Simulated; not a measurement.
Data:

ZrO2 (polar-ZrO2 type, space group Pca2_1)

```yaml
crystal:
  lattice:
    - [5.32380, 0.00000, 0.00000]
    - [0.00000, 5.09807, 0.00000]
    - [0.00000, 0.00000, 5.12809]
  atoms:
    - { symbol: Zr, position: [0.03061, 0.26578, 0.24988] }
    - { symbol: Zr, position: [0.96939, 0.73422, 0.74988] }
    - { symbol: Zr, position: [0.53061, 0.73422, 0.24988] }
    - { symbol: Zr, position: [0.46939, 0.26578, 0.74988] }
    - { symbol: O, position: [0.36449, 0.06507, 0.10466] }
    - { symbol: O, position: [0.63551, 0.93493, 0.60466] }
    - { symbol: O, position: [0.86449, 0.93493, 0.10466] }
    - { symbol: O, position: [0.13551, 0.06507, 0.60466] }
    - { symbol: O, position: [0.22603, 0.53462, 0.00146] }
    - { symbol: O, position: [0.77397, 0.46538, 0.50146] }
    - { symbol: O, position: [0.72603, 0.46538, 0.00146] }
    - { symbol: O, position: [0.27397, 0.53462, 0.50146] }
```

The atoms are displaced by Q × the pattern below (from a DFPT mode at Γ, largest move 1; Q in Å), at fixed cell.

```csv
atom,x,y,z
Zr1,-0.060,0.226,0.445
Zr2,-0.060,0.226,-0.445
Zr3,0.060,0.226,-0.445
Zr4,0.060,0.226,0.445
O5,-0.327,-0.640,-0.520
O6,-0.327,-0.640,0.520
O7,0.327,-0.640,0.520
O8,0.327,-0.640,-0.520
O9,0.003,-0.647,-0.762
O10,0.003,-0.647,0.762
O11,-0.003,-0.647,0.762
O12,-0.003,-0.647,-0.762
```

These are PBE (plane waves to 420 eV, PAW, scalar-relativistic) values and carry that method's errors. k mesh 5×5×5 (Γ-centred), Fermi-Dirac smearing 0.05 eV. The energy includes the smearing's −TS. ZrO2 is run without spin polarisation. ZrO2 was relaxed with its symmetry unable to fall. ΔE is measured from the undisplaced structure.

The scan covers Q from -0.280 to 0.280 Å in 13 points.

**Question.** Which space group does the distorted structure have?

**Answer.** Pc (No. 7), lowered from Pca2_1.

**Question.** Is the energy the same for equal positive and negative displacements?

**Answer.** Even: the same for both signs.

**Question.** What is the energy change at Q = 0.280 Å?

**Answer.** 1451 meV/cell.

**Question.** What harmonic wavenumber does the curvature at Q = 0 give?

**Answer.** 213 cm⁻¹.

(A displaced cell: forces are minus the slopes of the energy, force constants its curvatures, and phonons follow from these.)
